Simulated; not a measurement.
A starting guess for Al₂O:

```xyz
3
Lattice="0.0000 2.8000 2.8000 2.8000 0.0000 2.8000 2.8000 2.8000 0.0000" Properties=species:S:1:pos:R:3 pbc="T T T"
Al     1.4000     1.4000     1.4000
Al     4.2000     4.2000     4.2000
O      0.0000     0.0000     0.0000
```

Q: What pressure does PBE in a plane-wave PAW code find here?

A: 3.3 GPa.

Q: Cell and atoms are relaxed under the start's symmetry. What changes?

A: The volume grows by 4.9 % and the energy changes by -7 meV/atom; space group Fm-3m. Structure at the end of this first relaxation, on a coarse k-mesh:
```xyz
3
Lattice="0.0000 2.8453 2.8453 2.8453 0.0000 2.8453 2.8453 2.8453 0.0000" Properties=species:S:1:pos:R:3 pbc="T T T"
Al     1.4227     1.4227     1.4227
Al     4.2680     4.2680     4.2680
O      0.0000     0.0000     0.0000
```

The start of the workflow was typed in or built on a structure type; the Crystallography Open Database files this formula in space group No. 225, but the cells were not matched. Whether it is the stable phase at ambient conditions was not checked. The PBE relaxation kept the symmetry of its start; its stability against distortions is not shown here.

Potentials: the earlier of the program's two PAW sets.
